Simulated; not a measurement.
Here is the system:

Tb$_{3}$GaC:
```yaml
crystal:
  lattice:
    - [4.85961, 0.00000, 0.00000]
    - [0.00000, 4.85961, 0.00000]
    - [0.00000, 0.00000, 4.85961]
  atoms:
    - { symbol: Tb, position: [0.50000, 0.00000, 0.00000] }
    - { symbol: Tb, position: [0.00000, 0.50000, 0.00000] }
    - { symbol: Tb, position: [0.00000, 0.00000, 0.50000] }
    - { symbol: Ga, position: [0.50000, 0.50000, 0.50000] }
    - { symbol: C, position: [0.00000, 0.00000, 0.00000] }
```

This is the r²SCAN-relaxed structure. The run started spin-polarised and ended ferromagnetic.

All from r²SCAN (plane waves, PAW), unless another level is named. Predict the electronic character.

metallic (no gap).

What about the density of states at the Fermi level?

0.21 states/eV per atom (mean over ±0.08 eV).

Space group Pm-3m (anti-perovskite). The first step of the workflow began from a Materials Project structure, measured or hypothetical; the Crystallography Open Database copy checked does not list it. Its standing as an ambient phase is unchecked. The cell was relaxed with r²SCAN under the symmetry of its start; whether a distortion lowers the energy is not shown. Spin order of the final state: ferromagnetic, the only order run, not a proven ground state. Caveat: open 4f shells can settle in a state that is not the lowest. Other orbital occupations within this spin state were not tried. No Hubbard U is applied. Scalar-relativistic: spin–orbit coupling is off unless named, which matters more the heavier the elements.

Potentials: the later of the program's two PAW sets.
